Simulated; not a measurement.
HfO₂:
```
CELL_PARAMETERS angstrom
      1.55939     0.90031     5.66973
     -1.55939     0.90031     5.66973
      0.00000    -1.80063     5.66973
ATOMIC_POSITIONS crystal
  Hf 0.99998 0.99998 0.99998
  O  0.73514 0.73514 0.73514
  O  0.59819 0.59819 0.59819
```

Relaxed with PBE. Special points in fractions of this cell's reciprocal vectors: Γ (0.000, 0.000, 0.000); T (0.500, 0.500, 0.500); H2 (0.817, 0.183, 0.500); H0 (0.500, -0.183, 0.183); L (0.500, 0.000, 0.000); S0 (0.342, -0.342, 0.000); S2 (0.658, 0.000, 0.342); F (0.500, 0.000, 0.500).

### Question
List the band energies nearest the valence-band maximum at these points for PBE in a plane-wave PAW code.

### Answer
In eV from the valence-band maximum; about four levels below and three above (degenerate sets whole), none deeper than 8.9 eV; points with the same levels are listed once.

```tsv
k	below	above
Γ	-3.26 -3.26 -1.90 -1.90 -0.05	3.23 5.13 5.93 5.93
T	-3.27 -3.27 -1.89 -1.89 -0.68	3.65 5.15 5.91 5.91
H2	-2.98 -2.71 -1.66 -0.41	1.93 4.83 7.33
L	-3.03 -2.99 -1.76 -0.21	2.28 6.15 6.72
S0	-2.96 -2.76 -1.64 -0.42	1.93 4.81 7.36
F	-3.01 -2.92 -1.79 -0.34	2.29 6.18 6.65
```

Space group R3m. A made-up cell: these elements were put on the sites of a structure type; neither database checked (COD, Materials Project) lists it. It is not the phase usual at ambient conditions (monoclinic, space group No. 14). Symmetry was held in the PBE relaxation; its stability against distortions is not shown here. No spin polarisation was allowed. A crystal of weakly bound layers computed without a dispersion correction: the cell and the soft elastic constants depend strongly on that. Spin–orbit coupling is left out wherever it is not named.

Potentials: the later of the program's two PAW sets.
